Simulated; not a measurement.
Problem. Each is relaxed and computed with an electronic-structure code at the HSE06 level (PAW). Which is the only one with a gap?
A. Hf3Ge, Fm-3m (Ge on 4a, Hf on 4b, Hf on 8c)
B. Hf3Si, Fm-3m (Si on 4a, Hf on 4b, Hf on 8c)
C. HfO2, rutile
D. HfSi, rock salt

Solution. C, HfO2, rutile. HfO2: gap 5.65 eV (direct); Hf3Si: metal; Hf3Ge: metal; HfSi: metal. Constructed cells (a structure type filled with these elements, in neither database checked): Hf3Si, Fm-3m (Si on 4a, Hf on 4b, Hf on 8c); Hf3Ge, Fm-3m (Ge on 4a, Hf on 4b, Hf on 8c); HfSi, rock salt. Not the usual ambient phase: HfO2, rutile. All cells were relaxed under the symmetry of their starts (and spin orders); stability against distortions was not tested throughout. Rows with no word on spin ran without spin polarisation. Scalar-relativistic: spin–orbit coupling is off unless named, which matters more the heavier the elements.

Potentials: the later of the program's two PAW sets.
